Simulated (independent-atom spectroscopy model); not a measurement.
## X-ray reflectivity of WO₃ / SiC

Simulated: specular X-ray reflectivity by Parratt recursion with Névot-Croce roughness and Henke factors; no beam divergence or background; θ is the grazing angle of incidence, not 2θ. Photon energy 6930.3 eV; layers from the top.

```tsv
layer	density (g/cm³)	thickness (nm)	roughness of its top (nm)
WO₃	6.28	1.65	0.26
SiC	3.21	substrate	0.55
```

```
θ (°)  log₁₀ R
  0.1    -0.02
 0.15    -0.02
  0.2    -0.04
 0.25    -0.05
  0.3    -0.14
 0.35    -0.91
  0.4    -1.26
 0.45    -1.50
  0.5    -1.70
 0.55    -1.86
  0.6    -2.00
 0.65    -2.12
  0.7    -2.24
 0.75    -2.34
  0.8    -2.43
 0.85    -2.52
  0.9    -2.61
 0.95    -2.69
    1    -2.76
 1.05    -2.84
  1.1    -2.91
 1.15    -2.98
  1.2    -3.05
 1.25    -3.12
  1.3    -3.19
 1.35    -3.26
  1.4    -3.33
 1.45    -3.40
  1.5    -3.46
 1.55    -3.53
  1.6    -3.60
 1.65    -3.66
  1.7    -3.73
 1.75    -3.79
  1.8    -3.86
 1.85    -3.93
  1.9    -3.99
 1.95    -4.06
    2    -4.12
 2.05    -4.19
```

The reflectivity stays below one half from 0.35° on. Away from its ends the grid shows no minima deeper than 0.02 in log₁₀ R, and log₁₀ R is -4.2 at 2.05°.
